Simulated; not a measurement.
Li$_{2}$O:
```
CELL_PARAMETERS angstrom
      0.00000     2.31287     2.31287
      2.31287     0.00000     2.31287
      2.31287     2.31287     0.00000
ATOMIC_POSITIONS crystal
  O  0.00000 0.00000 0.00000
  Li 0.75000 0.75000 0.75000
  Li 0.25000 0.25000 0.25000
```

A property workflow with PBE in a plane-wave PAW code, all on one shared machine, so costs are rough. They are CPU times relative to one bare SCF run on the 10×10×10 mesh. The first relaxation started from a rhombohedral cell over 15 % away in volume, the final one from the cell that the first had reached.

| step | k-mesh, cutoff | relative cost |
|---|---|---|
| first relaxation (coarse mesh) | 8×8×8, 420 eV | (withheld) |
| final relaxation | 10×10×10, 420 eV | (withheld) |
| SCF, bands and DOS | 10×10×10 (DOS: 16×16×16), 420 eV | 6 |
| effective masses | 10×10×10, 420 eV | 1 |
| six volumes for the equation of state | 10×10×10, 420 eV | 6 |

Task: Estimate the withheld costs.

Result: 
- first relaxation (coarse mesh), relative cost: 10
- final relaxation, relative cost: 2

Space group Fm-3m (anti-fluorite). The cell was relaxed with PBE under the symmetry of its start. The volume fell by over 15 % from the filed rhombohedral cell, and the lattice became cubic.

Potentials: the later of the program's two PAW sets.
